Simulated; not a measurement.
P:
```xyz
4
Lattice="-3.0479 3.0479 3.0479 3.0479 -3.0479 3.0479 3.0479 3.0479 -3.0479" Properties=species:S:1:pos:R:3 pbc="T T T"
P      2.2859     0.7620    -0.7620
P      0.7620    -0.7620     2.2859
P     -0.7620     2.2859     0.7620
P      0.7620     0.7620     0.7620
```

Relaxed with PBE. Special points in fractions of this cell's reciprocal vectors: Γ (0.000, 0.000, 0.000); H (0.500, -0.500, 0.500); N (0.000, 0.000, 0.500); P (0.250, 0.250, 0.250).

### Question
List the band energies nearest the Fermi level at these points for DFT-PBE with PAW potentials.

### Answer
In eV from the Fermi level; about four levels below and three above (degenerate sets whole), none deeper than 8.9 eV; points with the same levels are listed once.

| k | below | above |
|---|---|---|
| Γ | -5.76 -5.76 -2.60 -2.60 -2.60 | 1.68 1.79 1.79 1.79 |
| H | -1.05 -0.76 -0.76 -0.76 | 1.97 1.97 1.97 |
| N | -1.93 -1.47 -0.31 -0.05 | 1.92 3.09 4.29 |
| P | -2.67 -2.67 -1.05 -1.05 | 1.80 1.80 2.98 2.98 |

Space group I4_132. The start of the workflow was typed in or built on a structure type; neither database checked (COD, Materials Project) lists it. It is not the phase usual at ambient conditions (space group No. 64). Symmetry was held in the PBE relaxation; its stability against distortions is not shown here. The volume moved by 35 % from the start of the relaxation.

Potentials: the earlier of the program's two PAW sets.
